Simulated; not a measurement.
TaC:
```xyz
2
Lattice="0.0000 2.3953 2.3953 2.3953 0.0000 2.3953 2.3953 2.3953 0.0000" Properties=species:S:1:pos:R:3 pbc="T T T"
Ta     0.0000     0.0000     0.0000
C      1.1977     1.1977     1.1977
```

Relaxed with PBEsol. Special points in fractions of this cell's reciprocal vectors: Γ (0.000, 0.000, 0.000); X (0.500, 0.000, 0.500); U (0.625, 0.250, 0.625); K (0.375, 0.375, 0.750); L (0.500, 0.500, 0.500); W (0.500, 0.250, 0.750).

List the band energies nearest the Fermi level at these points for PBEsol with spin–orbit coupling (plane waves, PAW).

In eV from the Fermi level; about four levels below and three above (degenerate sets whole), none deeper than 8.9 eV; points with the same levels are listed once.

```json
[
 {"k": "Γ", "below": "-4.50 -4.50 -4.50 -4.50 -4.38 -4.38", "above": "1.44 1.44 1.44 1.44"},
 {"k": "X", "below": "-1.52 -1.52 -1.02 -1.02", "above": "2.89 2.89 3.10 3.10"},
 {"k": "U", "below": "-2.40 -2.26 -1.33 -1.17", "above": "1.82 2.08 2.89"},
 {"k": "L", "below": "-3.85 -3.85 -3.69 -3.69", "above": "1.94 1.94 2.47 2.47"},
 {"k": "W", "below": "-1.96 -1.83 -1.62 -0.88", "above": "1.38 1.75 3.10"}
]
```

Space group F-43m (zinc blende). The start of the workflow was typed in or built on a structure type; neither database checked (COD, Materials Project) lists it. It is not the phase usual at ambient conditions (space group No. 225). The cell was relaxed with PBEsol under the symmetry of its start; of distortions, only those at the zone centre were tested. The run is not spin-polarised.

Potentials: the earlier of the program's two PAW sets. The files were generated under PBE; for other functionals the program regenerates the frozen cores, and for LDA and PBEsol the local potential too.
